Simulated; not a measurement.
TlBr in space group P4_2/mmc (No. 131; Tl on 2c, Br on 2e) at seven volumes, DFT-PBE with PAW potentials, shape and atoms relaxed at each. One row is withheld.

```tsv
V (Å³/atom)	P (GPa)	gap on the k-mesh (eV)
45.939	0.78	1.75
47.453	?	?
48.968	0.24	1.97
50.482	0.00	2.07
51.997	-0.22	2.16
53.511	-0.43	2.23
55.025	-0.61	2.30
```

Question: Fit the shown pressures and predict the withheld one.

Answer: P = (3/2)B₀(x^(7/2) − x^(5/2))[1 + (3/4)(B′ − 4)(x − 1)] with x = (V₀/V)^(2/3). Least squares on the six rows gives V₀ = 50.479 Å³/atom, B₀ = 7.7 GPa, B′ = 1.74. At V = 47.453, x = 1.0421 and P = 0.50 GPa. The run itself gave 0.49 GPa.

Question: Do the same for the gap.

Answer: A parabola in y = ln(V/V₀) gives E_g = 2.07 + (3.0)y + (-4)y² eV; at y = -0.0618 that is 1.87 eV. The run gave 1.86 eV.

The cell is a constructed one: a structure type filled with these elements; neither database checked (COD, Materials Project) lists it. COD files the formula under space group No. 221, so this cell is another polymorph or a model. Its standing as an ambient phase is unchecked. Symmetry was held in the PBE relaxation; whether a distortion lowers the energy is not shown. Spin–orbit coupling is left out wherever it is not named.

Potentials: the later of the program's two PAW sets.
